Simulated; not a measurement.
## From formation energies to a reaction energy: GePt2

Level of theory: DFT PBE, scalar-relativistic, plane waves, PAW. All cells share a 420 eV cutoff and Γ-centred k meshes spaced at most about 0.3 Å⁻¹ (about 0.25 or finer for metals, 2π included). No spin polarisation.

Formation energies are uncorrected and refer to the elements' standard structures at the same level.

All energies are static (0 K, no zero-point motion). These runs have no spin–orbit coupling, which can matter for Pt.

A trial structure of GePt2 (reached from: random cell; relaxed: space group P4_2/nnm (No. 134), a = 3.802 Å, c = 8.294 Å) has a formation energy of 0.054 eV/atom. At its composition the lowest mixture among the elements and 6 reference phases computed alike (others may be missing) consists of these:

```json
{"phase": "GePt3 (C2/m)", "source": "Materials Project", "ΔE_f (eV/atom)": "-0.317"}
{"phase": "Ge2Pt3 (Pnma)", "source": "COD", "ΔE_f (eV/atom)": "-0.425"}
```

Question: Write the balanced decomposition and find its energy per atom, per formula unit and per mole of formula units.

Answer: Balancing Ge and Pt gives 3 GePt2 → GePt3 + Ge2Pt3. The left side holds 9 atoms, and the products take 4/9 (GePt3) and 5/9 (Ge2Pt3) of them. The mixture therefore lies at 4/9 × (-0.317) + 5/9 × (-0.425) = -0.377 eV/atom. The reaction energy is -0.377 − (0.054) = -0.431 eV/atom. Times 3 atoms that is -1.293 eV per GePt2, and times 96.485 it is -125 kJ per mole of GePt2. Decomposition is downhill, so the trial structure is unstable against this mixture.
